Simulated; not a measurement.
Simulated powder pattern, Cu Kα, λ = 1.54184 Å (kinematic, ideal powder, no thermal factors, no anomalous dispersion; the 30 strongest lines at most, above 1 %, up to 2θ = 90°):

| 2θ (°) | d (Å) | I/Imax (%) |
|---|---|---|
| 22.67 | 3.922 | 17 |
| 32.28 | 2.773 | 15 |
| 39.81 | 2.264 | 100 |
| 46.30 | 1.961 | 49 |
| 52.15 | 1.754 | 8.3 |
| 57.57 | 1.601 | 6.2 |
| 67.56 | 1.386 | 32 |
| 72.28 | 1.307 | 4.2 |
| 76.87 | 1.240 | 2.8 |
| 81.38 | 1.182 | 39 |
| 85.84 | 1.132 | 12 |

The pattern belongs to a structure relaxed with DFT-LDA with PAW potentials.

Which of these materials gives this?
(A) ScPt3, Cu3Au type
(B) GePt, Pnma (Pt on 4c, Ge on 4c)
(C) Ga2Pt, fluorite or antifluorite type
(D) ZrIr3, Cu3Au type

A, ScPt3, Cu3Au type

Give the lattice parameters.

a = 3.922 Å.

Space group Pm-3m (Cu3Au type). The first step of the workflow began from a Materials Project structure, measured or hypothetical; the Crystallography Open Database files this formula in space group No. 221, but the cells were not matched. Its standing as an ambient phase is unchecked. The cell was relaxed with LDA under the symmetry of its start; its stability against distortions is not shown here. The run is not spin-polarised. Spin–orbit coupling is left out wherever it is not named.

Potentials: the later of the program's two PAW sets.
